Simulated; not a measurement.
Values for one crystal, relaxed and computed with DFT-PBE with PAW potentials; other levels are named.

```yaml
volume_per_atom: 11.37 Å³
electronic_character: metallic (no gap)
Bulk modulus (Birch–Murnaghan fit): 181 GPa
Pressure derivative B′: 4.1
Formation energy from the elements (no fitted shifts): -0.87 eV/atom
Density of states at the Fermi level: 0.25 states/eV per atom (mean over ±0.08 eV)
```

Question: Which compound is it?
A. Ti2SiB2, P-6m2 (Ti on 2h, Si on 1a, B on 1b, B on 1f)
B. Nb2SiN, P6_3/mmc (Si on 2d, Nb on 4f, N on 2a)
C. YSi, CsCl type
D. Sc2GeB2, P-6m2 (Sc on 2h, Ge on 1a, B on 1b, B on 1f)

Answer: A, Ti2SiB2, P-6m2 (Ti on 2h, Si on 1a, B on 1b, B on 1f)

The start of the workflow was typed in or built on a structure type; neither database checked (COD, Materials Project) lists it. Whether it is the stable phase at ambient conditions was not checked. The PBE relaxation kept the symmetry of its start; its stability against distortions is not shown here. The run is not spin-polarised. The references are the lowest solids computed at this level, not always the standard phases.

Potentials: the earlier of the program's two PAW sets.
